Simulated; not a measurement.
A run. Input:

Input:
```yaml
crystal:
  lattice:
    - [0.0, 2.4631082727, 2.4631082727]
    - [2.4631082727, 0.0, 2.4631082727]
    - [2.4631082727, 2.4631082727, 0.0]
  atoms:
    - { symbol: Pb, position: [0.0, 0.0, 0.0] }
kpoints:
  mp_grid: { grid: [14, 14, 14] }
basis: { xc_grid: 2 }
hamiltonian:
  xc: pbesol
  pseudopotentials: { kind: paw }
scf:
  occupations: { method: gaussian, width: 0.1 }
relax:
  f_tol: 0.01
  max_steps: 60
  cell: { stress_tol: 0.008 }
output: { eigenvalues: true }
```

Output (shortened):

```
Pseudopotential: Pb, paw, valence charge 14
Functional definition: PBEsol
Crystal: 1 atoms, lattice volume = 29.887 Å³
Basis set: ecut = 420 eV, 561 PW (Γ), exchange–correlation on 48×48×48 points (8 copies of the dense FFT grid, shifted against one another)
Bands: 11, of which v1, the nominal top of the filled ones, is band 7 counted from 1 (6 counted from 0)
Symmetry: 48 space group operations
Space group: Fm-3m (ITA 225), of the structure as read, at distance tolerance 3.1e-5 Å
k-points: 104 of 2744
SCF iter   1: F=—  HF=-11754.949585 eV  |F-HF|=—  |Δ(HF+E_count)|=         —  Δρ=2.04e-3  dr2=8.88e-4  ethr=1.77e-3  ⟨swp⟩=5.6  Hψ=7528  notcnv=0
preconditioner: auto → none
SCF iter   2: F=—  HF=-11754.948931 eV  |F-HF|=—  |Δ(HF+E_count)|=   6.54e-4  Δρ=1.25e-3  dr2=3.67e-4  ethr=6.34e-6  ⟨swp⟩=2.4  Hψ=2612  notcnv=0
SCF iter   3: F=—  HF=-11754.948825 eV  |F-HF|=—  |Δ(HF+E_count)|=   1.06e-4  Δρ=6.07e-4  dr2=8.85e-5  ethr=2.62e-6  ⟨swp⟩=2.0  Hψ=1840  notcnv=0
SCF iter   4: F=—  HF=-11754.948787 eV  |F-HF|=—  |Δ(HF+E_count)|=   3.81e-5  Δρ=1.63e-4  dr2=6.19e-6  ethr=6.32e-7  ⟨swp⟩=2.4  Hψ=1879  notcnv=0
iter 5 did not close the SCF: its close was put off for the readings that it lacked (scf_convergence_deferred on its scf_iter line)
SCF iter   5: F=-11754.948784 eV  HF=-11754.948784 eV  |F-HF|=4.13e-8  |Δ(HF+E_count)|=   2.90e-6  Δρ=1.75e-5  dr2=5.95e-8  ethr=4.42e-8  ⟨swp⟩=2.1  Hψ=1800  notcnv=0
SCF iter   6: F=-11754.948784 eV  HF=-11754.948784 eV  |F-HF|=7.79e-10  |Δ(HF+E_count)|=   1.02e-8  Δρ=1.44e-6  dr2=8.45e-10  ethr=4.25e-10  ⟨swp⟩=4.3  Hψ=5780  notcnv=0
SCF 1 converged in 6 iterations: F = -11754.948784 eV  dr2 = 8.45e-10
relax step   1: F+E_penalty+E_count = -11754.94878425 eV  Δ(F+E_penalty+E_count) = +0.000e0 eV  max|allowed force component| = 0.000e0 eV/Å  Δτ_max = 0.0000 Å  P = +0.252 GPa  Ω = 29.887 Å³  (6 SCF iters, dr2 threshold 1.00e-7 eV, accepted)
Crystal: 1 atoms, lattice volume = 30.058 Å³
Basis set: ecut = 420 eV, 609 PW (Γ), exchange–correlation on 48×48×48 points (8 copies of the dense FFT grid, shifted against one another)
iter 1 solved again at ethr=4.63e-9 eV; its pass at ethr=3.10e-3 eV (dr2=6.48e-7 eV) is discarded
SCF iter   1: F=—  HF=-11754.948883 eV  |F-HF|=—  |Δ(HF+E_count)|=         —  Δρ=7.84e-5  dr2=1.98e-6  ethr=4.63e-9  ⟨swp⟩=3.7  Hψ=10551  notcnv=0
preconditioner: auto → none
SCF iter   2: F=—  HF=-11754.948884 eV  |F-HF|=—  |Δ(HF+E_count)|=   3.25e-7  Δρ=3.02e-5  dr2=1.39e-7  ethr=4.63e-9  ⟨swp⟩=2.0  Hψ=1864  notcnv=0
SCF iter   3: F=-11754.948884 eV  HF=-11754.948884 eV  |F-HF|=2.06e-8  |Δ(HF+E_count)|=   9.09e-8  Δρ=1.29e-5  dr2=2.40e-8  ethr=5.37e-10  ⟨swp⟩=5.8  Hψ=5061  notcnv=0
SCF 2 converged in 3 iterations: F = -11754.948884 eV  dr2 = 2.40e-8
relax step   2: F+E_penalty+E_count = -11754.94888365 eV  Δ(F+E_penalty+E_count) = -9.940e-5 eV  max|allowed force component| = 0.000e0 eV/Å  Δτ_max = 0.0000 Å  P = -0.024 GPa  Ω = 30.058 Å³  energy of the carried Pulay correction = -2.111e-5 eV  (3 SCF …
Crystal: 1 atoms, lattice volume = 30.043 Å³
iter 1 solved again at ethr=1.61e-10 eV; its pass at ethr=3.10e-3 eV (dr2=2.26e-8 eV) is discarded
SCF iter   1: F=—  HF=-11754.948886 eV  |F-HF|=—  |Δ(HF+E_count)|=         —  Δρ=1.20e-5  dr2=2.54e-8  ethr=1.61e-10  ⟨swp⟩=3.7  Hψ=10515  notcnv=0
preconditioner: auto → none
SCF iter   2: F=—  HF=-11754.948887 eV  |F-HF|=—  |Δ(HF+E_count)|=   8.55e-7  Δρ=4.04e-6  dr2=2.28e-9  ethr=1.61e-10  ⟨swp⟩=2.2  Hψ=1763  notcnv=0
SCF iter   3: F=-11754.948887 eV  HF=-11754.948887 eV  |F-HF|=1.82e-10  |Δ(HF+E_count)|=   2.03e-9  Δρ=1.31e-6  dr2=2.33e-10  ethr=1.03e-11  ⟨swp⟩=4.2  Hψ=3294  notcnv=0
SCF 3 converged in 3 iterations: F = -11754.948887 eV  dr2 = 2.33e-10
relax step   3: F+E_penalty+E_count = -11754.94888662 eV  Δ(F+E_penalty+E_count) = -2.967e-6 eV  max|allowed force component| = 0.000e0 eV/Å  Δτ_max = 0.0000 Å  P =  0.000 GPa  Ω = 30.043 Å³  energy of the carried Pulay correction = -1.926e-5 eV  (3 SCF …
Crystal: 1 atoms, lattice volume = 30.043 Å³
iter 1 solved again at ethr=1.04e-7 eV; its pass at ethr=3.10e-3 eV (dr2=1.46e-5 eV) is discarded
SCF iter   1: F=—  HF=-11754.948904 eV  |F-HF|=—  |Δ(HF+E_count)|=         —  Δρ=8.14e-6  dr2=4.43e-9  ethr=1.04e-7  ⟨swp⟩=3.4  Hψ=10925  notcnv=0
preconditioner: auto → none
SCF iter   2: F=—  HF=-11754.948906 eV  |F-HF|=—  |Δ(HF+E_count)|=   2.36e-6  Δρ=3.65e-6  dr2=7.42e-10  ethr=3.16e-11  ⟨swp⟩=2.3  Hψ=1884  notcnv=0
SCF iter   3: F=—  HF=-11754.948906 eV  |F-HF|=—  |Δ(HF+E_count)|=  2.66e-10  Δρ=6.16e-7  dr2=2.29e-11  ethr=5.30e-12  ⟨swp⟩=1.3  Hψ=1220  notcnv=0
SCF iter   4: F=—  HF=-11754.948906 eV  |F-HF|=—  |Δ(HF+E_count)|=  1.27e-11  Δρ=5.13e-8  dr2=2.87e-13  ethr=1.64e-13 (applied; sched 1.00e-12)  ⟨swp⟩=2.9  Hψ=1917  notcnv=0
SCF iter   5: F=-11754.948906 eV  HF=-11754.948906 eV  |F-HF|=7.28e-12  |Δ(HF+E_count)|=  1.82e-12  Δρ=4.90e-9  dr2=3.52e-15  ethr=1.00e-12  ⟨swp⟩=5.2  Hψ=4534  notcnv=0
SCF 4 converged in 5 iterations: F = -11754.948906 eV  dr2 = 3.52e-15
relax step   4: F+E_penalty+E_count = -11754.94890605 eV  Δ(F+E_penalty+E_count) = -1.943e-5 eV  max|allowed force component| = 0.000e0 eV/Å  Δτ_max = 0.0000 Å  P = +0.000 GPa  Ω = 30.043 Å³  stress off target by 5.56e-5 GPa  SCF on the basis re-selected at …
basis re-selected at this cell: Δ(F+E_penalty+E_count) = -1.943e-5 eV, ΔP = +0.000 GPa vs the last step
SCF converged after 5 iterations
Stability not checked: this state was not tested for a lower state beside it, because too few of the mixer's solves of this state at the end of the SCF gave a …
Free energy (F): -11754.948906 eV
Harris-Foulkes:  -11754.948906 eV  (|F-HF|=7.28e-12)
Internal energy: -11754.946828 eV  (E = F + TS)
E sigma→0 (E₀):  -11754.947867 eV
Entropy (-TS):   -0.002078 eV (-2.078 meV/atom)
Fermi energy:    10.957702 eV
--- Per-component energies (eV) ---
  E_band       = -36.711486
  E_kinetic    = 289.249693
  E_local      = -1010.700928  (includes V_loc(G=0)·N_el)
  E_nonlocal   = 351.628908
  E_hartree    = 400.671719
  E_xc         = -219.188855
  E_vxc        = -132.975106  (∫ρ·V_xc dr)
  E_paw        = -10255.563632  (= ΣΔE_a)
  E_vpaw       = -335.257541  (= ΣTr[D̂ρ^β])
  E_aug_tail   = 0.000050  (compensation charges beyond the density's cutoff)
  E_ewald      = -1311.105900
  E_core_change = 0.062117  (= ΣΔE_core)
  E_smearing   = -0.002078  (= −TS)
  E_closure    = 0.000000  (closes the sum)
  Σ components = -11754.948906   (vs F -11754.948906, Δ=0.00e0)
  [band-id]    e_kinetic+e_local+e_nonlocal+2·e_hartree+e_vxc+e_vpaw+e_augmentation_tail = -36.711487   (vs E_band -36.711486, Δ=-1.05e-6)
--- Forces (eV/Å), atoms counted from 1 ---
  atom   1  Pb     0.00000000     0.00000000     0.00000000
  max |Σ_I F_I| component: 0.0 eV/Å
--- Stress (GPa, compression-positive) ---
        0.000056       0.000000       0.000000
        0.000000       0.000056       0.000000
        0.000000       0.000000       0.000056
  P = ⅓ Tr σ = 0.0001 GPa (0.001 kbar)
--- Band table (eV; the first three rows and the last of 104) ---
  k-point 0: bands = ["-6.0864", "-6.0864", "-6.0864", "-5.9403", "-5.9403", "-0.8997", "18.4110", "18.4110", "18.4110", "20.6708", "22.3593"]
  k-point 1: bands = ["-6.0866", "-6.0787", "-6.0787", "-5.9409", "-5.9409", "-0.8003", "17.2031", "18.2855", "18.2855", "20.4523", "22.8793"]
  k-point 2: bands = ["-6.0881", "-6.0612", "-6.0612", "-5.9383", "-5.9383", "-0.5020", "15.0128", "17.9669", "17.9669", "20.1854", "23.6360"]
  k-point 103: bands = ["-6.0805", "-6.0785", "-5.9697", "-5.8865", "-5.7660", "4.3299", "9.0359", "10.0577", "11.2279", "21.2047", "22.0300"]
--- Relaxed structure (3 steps of the walk, 3 accepted, 1 SCFs on fresh bases) ---
  F+E_penalty+E_count = -11754.94890605 eV   max|allowed force component| = 0.000e0 eV/Å   (the final SCF, on the basis selected at the relaxed cell)
  cell:  # Å, volume = 30.0427 Å³
    - [0.0, 2.4673819505842514, 2.4673819505842514]
    - [2.4673819505842514, 0.0, 2.4673819505842514]
    - [2.4673819505842514, 2.4673819505842514, 0.0]
  atoms:
    - { symbol: Pb, position: [0.0, 0.0, 0.0] }
```

Cost: around 14 core-seconds (rough) on shared cores.

The cell was relaxed with PBEsol under the symmetry of its start. Scalar-relativistic: spin–orbit coupling is off unless named, which matters more the heavier the elements.

Potentials: the later of the program's two PAW sets.

The program is a plane-wave DFT code.
